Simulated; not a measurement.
# CsCl-type EuMn

Method: PBE+U (U_eff = 6 eV on Eu 4f), scalar-relativistic; collinear spin; PAW, 420 eV, Γ-centred 8×8×8 mesh, 0.05 eV Gaussian smearing; PAW files: the program's generated set soft_2.

```yaml
crystal:
  lattice:
    - [3.75956, 0.00000, 0.00000]
    - [0.00000, 3.75956, 0.00000]
    - [0.00000, 0.00000, 3.75956]
  atoms:
    - { symbol: Eu, position: [0.00000, 0.00000, 0.00000] }
    - { symbol: Mn, position: [0.50000, 0.50000, 0.50000] }
```

The start was a prototype's sites filled with these elements, not a measured cell.

Magnetic state: ferrimagnetic, site spin moments Eu 7.07; Mn -3.96 μB.

The cell is relaxed to zero pressure at this level.

The cell has space group Pm-3m (read at 0.01 Å). In it the stress is 0.02, 0.02, 0.02, 0.00, 0.00, 0.00 GPa and the largest force component 0.000 eV/Å. Each change below starts from this cell, without further relaxation. Stress is in GPa, positive in compression, in the order xx, yy, zz, yz, xz, xy; energies are counted from the cell above and are free energies with the smearing's entropy, which match forces and stress in a metal.

Task: One atom was moved along a Cartesian axis, and these forces appeared. Which atom, and about how far?
| atom | Fx (eV/Å) | Fy | Fz |
| --- | --- | --- | --- |
| Eu1 | 0.000 | -0.544 | 0.000 |
| Mn2 | 0.000 | 0.544 | 0.000 |

Result: Atom 1 (Eu) is moved by 0.20 Å along y; the energy changes by 55.2 meV per cell. Moving the other atom the opposite way is the same thing.

Task: What stress follows from an engineering strain of 3 % in yy, atoms carried along?

Result: -0.58, -0.84, -0.58, 0.00, 0.00, 0.00 GPa; the energy changes by 3.8 meV per cell.
The change of the stress over the strain gives a clamped-atom stiffness of about 29 GPa for this component, a secant value that lies under the elastic constant in tension and over it in compression, by several per cent for each per cent of strain.
In a harmonic crystal the energy would rise by V(½Cε² − σ₀ε), with σ₀ the stress of the unstrained cell, = 4.1 meV, close to the run's value; the rest is anharmonic or numerical.

Task: All atoms and the cell are disturbed at random:
```
CELL_PARAMETERS angstrom
3.76664 0.04976 -0.00447
0.04976 3.75485 -0.00296
-0.00447 -0.00296 3.78378
ATOMIC_POSITIONS crystal
Eu 0.00374 0.99282 0.99903
Mn 0.49626 0.50718 0.50097
```
Give the energy change, the stress and the forces.

Result: 9.1 meV per cell; stress -0.09, -0.10, -0.08, 0.05, 0.06, -0.82 GPa. Spin moments: Eu 7.04; Mn -3.97 μB.
```tsv
atom	Fx (eV/Å)	Fy	Fz
Eu1	-0.088	0.153	0.020
Mn2	0.088	-0.153	-0.020
```

With a Hubbard U or exact exchange the result depends on the state in which the open shell ends, and a lower one can't be excluded. For elements this heavy, spin–orbit coupling would shift levels and gaps; it isn't included here. Site moments are of spin, integrated over atomic spheres.

Run times: 4 timed runs behind this (inputs of 2 atoms) took 11 to 77 s of wall time each, on 2 threads of Arm Neoverse V2. Launch command: `dft run input.yaml --threads 2 --pin off --max-ram 2662MiB --backend cpu --events-out ev --progress --plain --runs-dir out`. The hosts were shared, and the program was a development build.
